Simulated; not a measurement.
Input:

Input:
```yaml
crystal:
  lattice:
    - [7.867236548, 0.0, 0.0]
    - [0.0, 12.7977110536, 0.0]
    - [-4.5537067785, 0.0, 7.3265994805]
  atoms:
    - { symbol: S, position: [0.6539879333, 0.6604986997, 0.3241772936] }
    - { symbol: S, position: [0.3460120667, 0.3395013003, 0.6758227064] }
    - { symbol: S, position: [0.3460120667, 0.6604986997, 0.1758227064] }
    - { symbol: S, position: [0.6539879333, 0.3395013003, 0.8241772936] }
    - { symbol: S, position: [0.8233505082, 0.4213695285, 0.3412679845] }
    - { symbol: S, position: [0.1766494918, 0.5786304715, 0.6587320155] }
    - { symbol: S, position: [0.1766494918, 0.4213695285, 0.1587320155] }
    - { symbol: S, position: [0.8233505082, 0.5786304715, 0.8412679845] }
    - { symbol: S, position: [0.7507305203, 0.5597448983, 0.2015512281] }
    - { symbol: S, position: [0.2492694797, 0.4402551017, 0.7984487719] }
    - { symbol: S, position: [0.2492694797, 0.5597448983, 0.2984487719] }
    - { symbol: S, position: [0.7507305203, 0.4402551017, 0.7015512281] }
    - { symbol: S, position: [0.5908623239, 0.3180164692, 0.1980690949] }
    - { symbol: S, position: [0.4091376761, 0.6819835308, 0.8019309051] }
    - { symbol: S, position: [0.4091376761, 0.3180164692, 0.3019309051] }
    - { symbol: S, position: [0.5908623239, 0.6819835308, 0.6980690949] }
    - { symbol: S, position: [0.0896180545, 0.2175839753, 0.8898498969] }
    - { symbol: S, position: [0.9103819455, 0.7824160248, 0.1101501031] }
    - { symbol: S, position: [0.9103819455, 0.2175839753, 0.6101501031] }
    - { symbol: S, position: [0.0896180545, 0.7824160248, 0.3898498969] }
    - { symbol: S, position: [0.2693840422, 0.97777574, 0.0323941336] }
    - { symbol: S, position: [0.7306159578, 0.02222426, 0.9676058664] }
    - { symbol: S, position: [0.7306159578, 0.97777574, 0.4676058664] }
    - { symbol: S, position: [0.2693840422, 0.02222426, 0.5323941336] }
    - { symbol: S, position: [0.3242728388, 0.1191459895, 0.9544550192] }
    - { symbol: S, position: [0.6757271612, 0.8808540105, 0.0455449808] }
    - { symbol: S, position: [0.6757271612, 0.1191459895, 0.5455449808] }
    - { symbol: S, position: [0.3242728388, 0.8808540105, 0.4544550192] }
    - { symbol: S, position: [0.1532895947, 0.8769352175, 0.8146427071] }
    - { symbol: S, position: [0.8467104053, 0.1230647825, 0.1853572929] }
    - { symbol: S, position: [0.8467104053, 0.8769352175, 0.6853572929] }
    - { symbol: S, position: [0.1532895947, 0.1230647825, 0.3146427071] }
kpoints:
  mp_grid: { grid: [4, 3, 4] }
  band_path:
    path:
      - [[0.0, 0.0, 0.0], [0.0, 0.5, 0.0], [0.0, 0.5, 0.5], [0.0, 0.0, 0.5], [0.0, 0.0, 0.0], [-0.5, 0.0, 0.5], [-0.5, 0.5, 0.5], [0.0, 0.5, 0.0], [-0.5, 0.5, 0.0], [-0.5, 0.0, 0.0], [0.0, 0.0, 0.0]]  # Γ-Z-D-B-Γ-A-E-Z-C_2-Y_2-Γ
      - [VBM, CBM]
    npoints: 6
basis: { xc_grid: 2 }
hamiltonian:
  xc: lda
  pseudopotentials: { kind: paw }
scf:
  n_extra_bands: 40
  convergence: { dr2_threshold: 0.0000000001 }
  occupations: { method: fixed }
checkpoint: { write: static.run }
output:
  forces: true
  stress: true
  eigenvalues: true
  cutoff_correction: 700 eV
  dos:
    e_range: [-15.0, 12.0]
    de: 0.05
    nscf_kmesh: { grid: [7, 4, 6] }
    projected: { site_lists: { cell: [S] } }
```

Output (shortened):

```
Pseudopotential: S, paw, valence charge 6
Functional definition: SPW92
Crystal: 32 atoms, lattice volume = 737.661 Å³
Basis set: ecut = 420 eV, 14445 PW (Γ), exchange–correlation on 108×180×120 points (8 copies of the dense FFT grid, shifted against one another)
Bands: 136, of which v1, the nominal top of the filled ones, is band 96 counted from 1 (95 counted from 0)
Symmetry: 4 space group operations
Space group: P2/c (ITA 13), of the structure as read, at distance tolerance 9.0e-5 Å
k-points: 20 of 48
SCF iter   1: F=—  HF=-27823.588939 eV  |F-HF|=—  |Δ(HF+E_count)|=         —  Δρ=5.50e-3  dr2=1.46e-1  ethr=1.77e-3  ⟨swp⟩=5.0  Hψ=11093  notcnv=0  defer=688
preconditioner: auto → Resta (q_TF=auto, 2.180 Å⁻¹)
SCF iter   2: F=—  HF=-27823.565338 eV  |F-HF|=—  |Δ(HF+E_count)|=   2.36e-2  Δρ=2.99e-3  dr2=4.61e-2  ethr=7.63e-5  ⟨swp⟩=2.0  Hψ=3180  notcnv=0  defer=760
SCF iter   3: F=—  HF=-27823.557247 eV  |F-HF|=—  |Δ(HF+E_count)|=   8.09e-3  Δρ=3.74e-4  dr2=1.91e-3  ethr=2.40e-5  ⟨swp⟩=3.5  Hψ=3669  notcnv=0  defer=760
SCF iter   4: F=—  HF=-27823.557197 eV  |F-HF|=—  |Δ(HF+E_count)|=   4.96e-5  Δρ=1.49e-4  dr2=2.76e-4  ethr=9.96e-7  ⟨swp⟩=2.0  Hψ=3338  notcnv=0  defer=752
SCF iter   5: F=—  HF=-27823.557234 eV  |F-HF|=—  |Δ(HF+E_count)|=   3.70e-5  Δρ=4.68e-5  dr2=2.87e-5  ethr=1.44e-7  ⟨swp⟩=2.0  Hψ=3354  notcnv=0  defer=707
SCF iter   6: F=—  HF=-27823.557230 eV  |F-HF|=—  |Δ(HF+E_count)|=   4.05e-6  Δρ=1.55e-5  dr2=3.95e-6  ethr=1.49e-8  ⟨swp⟩=2.0  Hψ=3411  notcnv=0  defer=672
SCF iter   7: F=—  HF=-27823.557132 eV  |F-HF|=—  |Δ(HF+E_count)|=   9.81e-5  Δρ=6.30e-6  dr2=7.56e-7  ethr=2.06e-9  ⟨swp⟩=2.4  Hψ=4004  notcnv=0  defer=672
SCF iter   8: F=—  HF=-27823.557132 eV  |F-HF|=—  |Δ(HF+E_count)|=   4.46e-8  Δρ=1.64e-6  dr2=3.77e-8  ethr=3.93e-10  ⟨swp⟩=2.0  Hψ=3351  notcnv=0  defer=672
SCF iter  11: F=-27823.557132 eV  HF=-27823.557132 eV  |F-HF|=7.28e-12  |Δ(HF+E_count)|=  3.27e-11  Δρ=6.23e-8  dr2=5.48e-11  ethr=1.00e-12  ⟨swp⟩=15.8  Hψ=17306  notcnv=0
SCF 1 converged in 11 iterations: F = -27823.557132 eV  dr2 = 5.48e-11
NSCF: frozen V_eff on 80 k-points
NSCF: frozen V_eff on 80 k-points
NSCF: frozen V_eff on 80 k-points
NSCF: frozen V_eff on 80 k-points
NSCF: frozen V_eff on 80 k-points
NSCF: frozen V_eff on 41 k-points
NSCF: frozen V_eff on 22 k-points
NSCF: frozen V_eff on 50 k-points
NSCF: frozen V_eff on 13 k-points
NSCF: frozen V_eff on 18 k-points
NSCF: frozen V_eff on 18 k-points
NSCF: frozen V_eff on 18 k-points
NSCF: frozen V_eff on 10 k-points
NSCF: frozen V_eff on 13 k-points
NSCF: frozen V_eff on 5 k-points
NSCF: frozen V_eff on 68 k-points
NSCF: frozen V_eff on 66 k-points
SCF converged after 11 iterations
Free energy (F): -27823.557132 eV
Harris-Foulkes:  -27823.557132 eV  (|F-HF|=7.28e-12)
Internal energy: -27823.557132 eV  (E = F + TS)
E sigma→0 (E₀):  -27823.557132 eV
Estimated correction to a cutoff of 700 eV: -0.028280 eV
Fermi energy:    3.966120 eV
--- Per-component energies (eV) ---
  E_band       = -487.856186
  E_kinetic    = 3411.735488
  E_local      = -5104.486911  (includes V_loc(G=0)·N_el)
  E_nonlocal   = 962.040902
  E_hartree    = 1603.288163
  E_xc         = -3063.261379
  E_vxc        = -2785.482020  (∫ρ·V_xc dr)
  E_paw        = -18201.378736  (= ΣΔE_a)
  E_vpaw       = -178.240020  (= ΣTr[D̂ρ^β])
  E_aug_tail   = 0.000049  (compensation charges beyond the density's cutoff)
  E_ewald      = -7436.397028
  E_core_change = 4.902321  (= ΣΔE_core)
  E_smearing   =  0.000000  (= −TS)
  E_closure    =  0.000000  (closes the sum)
  Σ components = -27823.557132   (vs F -27823.557132, Δ=0.00e0)
  [band-id]    e_kinetic+e_local+e_nonlocal+2·e_hartree+e_vxc+e_vpaw+e_augmentation_tail = -487.856187   (vs E_band -487.856186, Δ=-1.50e-7)
--- Forces (eV/Å), atoms counted from 1 ---
  atom   1  S      0.00085582     0.00146415     0.00057790
  atom   2  S     -0.00085582    -0.00146415    -0.00057790
  atom   3  S     -0.00085582     0.00146415    -0.00057790
  atom   4  S      0.00085582    -0.00146415     0.00057790
  atom   5  S      0.00034282    -0.00023722    -0.00046980
  atom   6  S     -0.00034282     0.00023722     0.00046980
  atom   7  S     -0.00034282    -0.00023722     0.00046980
  atom   8  S      0.00034282     0.00023722    -0.00046980
  atom   9  S      0.00049435    -0.00111601     0.00068098
  atom  10  S     -0.00049435     0.00111601    -0.00068098
  atom  11  S     -0.00049435    -0.00111601    -0.00068098
  atom  12  S      0.00049435     0.00111601     0.00068098
  atom  13  S     -0.00113523    -0.00104287     0.00070098
  atom  14  S      0.00113523     0.00104287    -0.00070098
  atom  15  S      0.00113523    -0.00104287    -0.00070098
  atom  16  S     -0.00113523     0.00104287     0.00070098
  atom  17  S      0.00140420    -0.00071738     0.00001773
  atom  18  S     -0.00140420     0.00071738    -0.00001773
  atom  19  S     -0.00140420    -0.00071738    -0.00001773
  atom  20  S      0.00140420     0.00071738     0.00001773
  atom  21  S      0.00032898     0.00333536     0.00081118
  atom  22  S     -0.00032898    -0.00333536    -0.00081118
  atom  23  S     -0.00032898     0.00333536    -0.00081118
  atom  24  S      0.00032898    -0.00333536     0.00081118
  atom  25  S     -0.00047296    -0.00072113     0.00129190
  atom  26  S      0.00047296     0.00072113    -0.00129190
  atom  27  S      0.00047296    -0.00072113    -0.00129190
  atom  28  S     -0.00047296     0.00072113     0.00129190
  atom  29  S      0.00361592    -0.00248500    -0.00065606
  atom  30  S     -0.00361592     0.00248500     0.00065606
  atom  31  S     -0.00361592    -0.00248500     0.00065606
  atom  32  S      0.00361592     0.00248500    -0.00065606
  max |Σ_I F_I| component: 4.34e-19 eV/Å
--- Stress (GPa, compression-positive) ---
        0.003788       0.000000       0.003826
        0.000000       0.000524       0.000000
        0.003826       0.000000       0.001380
  P = ⅓ Tr σ = 0.0019 GPa (0.019 kbar)
--- Band table (eV; the first three rows and the last of 20) ---
  k-point 0: bands = ["-12.8142", "-12.5717", "-12.4971", "-12.4000", "-11.9542", "-11.7826", "-11.7089", "-11.7066", "-11.6877", "-11.6181", "-11.6026", "-11.5948", "-9.7010", "-9.6735", "-9.6512", "-9.6504", "-9.5944", "-9.5544", "-9.5311", "-9.4174", …
  k-point 1: bands = ["-12.7632", "-12.5458", "-12.5181", "-12.4415", "-11.9455", "-11.7830", "-11.7647", "-11.6970", "-11.6787", "-11.6266", "-11.6197", "-11.6007", "-9.7168", "-9.6797", "-9.6679", "-9.5742", "-9.5595", "-9.5513", "-9.5327", "-9.4290", …
  k-point 2: bands = ["-12.6353", "-12.6353", "-12.4918", "-12.4918", "-11.8919", "-11.8919", "-11.7104", "-11.7104", "-11.6651", "-11.6651", "-11.6205", "-11.6205", "-9.7125", "-9.7125", "-9.6128", "-9.6128", "-9.5248", "-9.5248", "-9.4743", "-9.4743", …
  k-point 19: bands = ["-12.6413", "-12.6413", "-12.4816", "-12.4816", "-11.8348", "-11.8348", "-11.7312", "-11.7312", "-11.7136", "-11.7136", "-11.6231", "-11.6231", "-9.7099", "-9.7099", "-9.6161", "-9.6161", "-9.5190", "-9.5190", "-9.4633", "-9.4633", …
```

Cost: about 50 core-minutes (a rough figure) on shared cores.

The workflow started from a Materials Project entry (that database holds measured and hypothetical structures alike); the Crystallography Open Database files this formula in space group No. 13, but the cells were not matched. It is not the phase usual at ambient conditions (space group No. 70). The cell was relaxed with LDA under the symmetry of its start; its stability against distortions is not shown here. A crystal of weakly bound molecules computed without a dispersion correction: the cell and the soft elastic constants depend strongly on that.

Potentials: the later of the program's two PAW sets.

The program is a plane-wave DFT code.
